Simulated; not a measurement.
Ga:
```xyz
2
Lattice="4.3541 0.0000 0.0000 -2.1771 3.7708 0.0000 0.0000 0.0000 2.7128" Properties=species:S:1:pos:R:3 pbc="T T T"
Ga     0.0000     2.5138     0.0000
Ga     2.1771     1.2569     0.0000
```

Relaxed with PBEsol. Special points in fractions of this cell's reciprocal vectors: Γ (0.000, 0.000, 0.000); M (0.500, 0.000, 0.000); K (0.333, 0.333, 0.000); A (0.000, 0.000, 0.500); L (0.500, 0.000, 0.500); H (0.333, 0.333, 0.500).

Question: List the band energies nearest the Fermi level at these points for DFT-PBEsol with PAW potentials.

Answer: In eV from the Fermi level; about four levels below and three above (degenerate sets whole), none deeper than 8.9 eV; points with the same levels are listed once.

```tsv
k	below	above
Γ	-1.15 -0.53 -0.53	3.30 3.30 6.16
M	-8.49 -6.88 -2.01	0.44 8.75 8.82
K	-7.60 -7.60 -3.64	4.85 4.85 6.34
A	-5.92 -3.92	2.73 2.73 2.98
L	-4.16 -2.72 -2.22 -0.51	1.33 4.95 6.33
H	-3.32 -3.32 -1.36 -1.36 -0.10	4.33 9.08 9.08
```

Space group P6/mmm. A made-up cell: these elements were put on the sites of a structure type; neither database checked (COD, Materials Project) lists it. It is not the phase usual at ambient conditions (space group No. 64). The PBEsol relaxation kept the symmetry of its start. At this level the phase is dynamically unstable (imaginary phonons). Spin–orbit coupling is left out wherever it is not named.

Potentials: the earlier of the program's two PAW sets. The files were generated under PBE; for other functionals the program regenerates the frozen cores, and for LDA and PBEsol the local potential too.
